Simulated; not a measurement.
Given:

EuRh2:
```
CELL_PARAMETERS angstrom
      0.00000     3.79357     3.79357
      3.79357     0.00000     3.79357
      3.79357     3.79357     0.00000
ATOMIC_POSITIONS crystal
  Eu 0.75000 0.75000 0.75000
  Eu 0.50000 0.50000 0.50000
  Rh 0.62500 0.12500 0.12500
  Rh 0.12500 0.12500 0.62500
  Rh 0.12500 0.62500 0.12500
  Rh 0.12500 0.12500 0.12500
```
The run is spin-polarised.

This is the r²SCAN-relaxed structure.

### Question
All from DFT-r²SCAN with PAW potentials, unless another level is named. Give the magnetic order.

### Answer
ferrimagnetic: the Eu moments are parallel to one another, and small Rh moments oppose them.

Space group Fd-3m (cubic Laves (MgCu2 type)). The first step of the workflow began from a Materials Project structure, measured or hypothetical; the Crystallography Open Database files this formula in space group No. 227, but the cells were not matched. Whether it is the stable phase at ambient conditions was not checked. Symmetry was held in the r²SCAN relaxation; whether a distortion lowers the energy is not shown. Spin order of the final state: ferrimagnetic (Eu moments parallel, Rh opposed), reached from the ferromagnetic one of 2 collinear starts compared on coarse meshes (ties went to the first, and starts can fall back to one state), not a proven ground state. The 4f shell is in the valence, and the state reached may lie above the lowest one. Other orbital occupations within this spin state were not tried. No Hubbard U is applied. Scalar-relativistic: spin–orbit coupling is off unless named, which matters more the heavier the elements.

Potentials: the later of the program's two PAW sets.
